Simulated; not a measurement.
MoN:
Space group P6₃/mmc (No. 194); a = 2.8597 Å, b = 2.8597 Å, c = 5.6827 Å, α = 90.00°, β = 90.00°, γ = 120.00°

```csv
atom,site,symmetry,x,y,z
Mo,2a,-3m.,0.0000,0.0000,0.0000
N,2d,-6m2,0.6667,0.3333,0.2500
```

Relaxed at zero pressure with the unnamed program at the PBE level (PAW).

The volume is lowered by 6 % and shape and atoms relax at that volume. What pressure results, and how do the axes share the change?

24.6 GPa; a -2.3 %, b -2.3 %, c -1.4 %; the energy rises by 44 meV/atom.

Give the new structure.


Space group P6₃/mmc (No. 194); a = 2.793 Å, b = 2.793 Å, c = 5.602 Å, α = 90.00°, β = 90.00°, γ = 120.00°

```
atom  site  symmetry       x       y       z
----  ----  --------  ------  ------  ------
Mo      2a      -3m.  0.0000  0.0000  0.0000
N       2d      -6m2  0.6667  0.3333  0.2500
```

The phase is kept; no other phase was compared at this pressure.

Space group P6_3/mmc (NiAs type). The first step of the workflow began from a Materials Project structure, measured or hypothetical; the Crystallography Open Database copy checked does not list it. COD files the formula under space group No. 186, so this cell is another polymorph or a model. Whether it is the stable phase at ambient conditions was not checked. The PBE relaxation kept the symmetry of its start; whether a distortion lowers the energy is not shown. The run is not spin-polarised.

Potentials: the later of the program's two PAW sets.
